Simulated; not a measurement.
Property card for MgTiNO

MgTiNO:
```
CELL_PARAMETERS angstrom
      2.98300     0.00000     0.00000
      0.00000     2.98300     0.00000
      0.00000     0.00000     4.36432
ATOMIC_POSITIONS crystal
  Ti 0.00000 0.00000 0.00000
  N  0.50000 0.50000 0.00000
  Mg 0.50000 0.50000 0.50000
  O  0.00000 0.00000 0.50000
```

Space group P4/mmm (No. 123); conventional cell a = b = 2.9830 Å, c = 4.3643 Å, α = β = γ = 90.00°.

Method: PBE (plane waves, PAW). The cell and atoms are relaxed at this level. Other levels are named where they apply.

**Cell and energy**

| Property | Result |
|---|---|
| Volume per atom | 9.71 Å³ |
| Density | 4.37 g/cm³ |
| Formation energy from the elements (no fitted shifts) | -191 kJ/mol of atoms |

**Electronic structure**

| Quantity | Value |
|---|---|
| Electronic character | metallic (no gap) |
| Density of states at the Fermi level | 0.37 states/eV per atom (mean over ±0.08 eV) |

**Magnetism**

| Item | Result |
|---|---|
| Magnetic order | non-magnetic (starting moments vanished) |

**Mechanics**

| Property | Result |
|---|---|
| Bulk modulus (Birch–Murnaghan fit) | 1970 kbar |
| Pressure derivative B′ | 4.7 |

The start of the workflow was typed in or built on a structure type; neither database checked (COD, Materials Project) lists it. Whether it is the stable phase at ambient conditions was not checked. Symmetry was held in the PBE relaxation; whether a distortion lowers the energy is not shown. The workflow began spin-polarised and lost its moments. The compound may be a true metal, but semilocal functionals without U, or a wrong spin order, can also close a gap. The references are the lowest solids computed at this level, not always the standard phases (solids in place of the gases).

Potentials: the later of the program's two PAW sets.
